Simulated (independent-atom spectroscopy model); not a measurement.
Model calculation of the specular X-ray reflectivity by Parratt recursion with Névot-Croce roughness and Henke factors; no beam divergence or background; θ is the grazing angle of incidence, not 2θ. Photon energy 10000 eV (λ = 1.2398 Å).

Question: A film of InSb lies on GaAs (density 5.32 g/cm³, roughness 0.67 nm). What thickness, density and surface roughness give this curve?

(θ (°), log₁₀ R): (0.070, -0.02), (0.090, -0.02), (0.110, -0.03), (0.130, -0.04), (0.150, -0.05), (0.170, -0.06), (0.190, -0.07), (0.210, -0.09), (0.230, -0.13), (0.250, -0.24), (0.270, -0.63), (0.290, -0.86), (0.310, -1.19), (0.330, -1.27), (0.350, -1.47), (0.370, -1.68), (0.390, -1.70), (0.410, -1.85), (0.430, -2.05), (0.450, -2.07), (0.470, -2.13), (0.490, -2.32), (0.510, -2.42), (0.530, -2.41), (0.550, -2.50), (0.570, -2.68), (0.590, -2.72), (0.610, -2.71), (0.630, -2.82), (0.650, -2.98), (0.670, -2.99), (0.690, -2.98), (0.710, -3.10), (0.730, -3.25), (0.750, -3.25), (0.770, -3.24), (0.790, -3.35), (0.810, -3.49), (0.830, -3.49), (0.850, -3.47), (0.870, -3.58), (0.890, -3.72), (0.910, -3.72), (0.930, -3.70), (0.950, -3.79), (0.970, -3.93), (0.990, -3.95), (1.010, -3.92), (1.030, -3.99), (1.050, -4.14), (1.070, -4.17), (1.090, -4.13), (1.110, -4.19), (1.130, -4.33), (1.150, -4.38), (1.170, -4.35), (1.190, -4.39), (1.210, -4.52), (1.230, -4.59), (1.250, -4.56)

Answer: The curve was made with thickness 41.8 nm, density 5.69 g/cm³ and roughness 0.56 nm. In a fit the fringe spacing fixes the thickness, the fringe contrast, and the critical angle where the film's is the higher one, the density, and the decay at high angle the roughness. Three successive clear minima on this grid, from 1.07° to 1.23°, give λ/(2Δsin θ) ≈ 44 nm without a refraction correction.
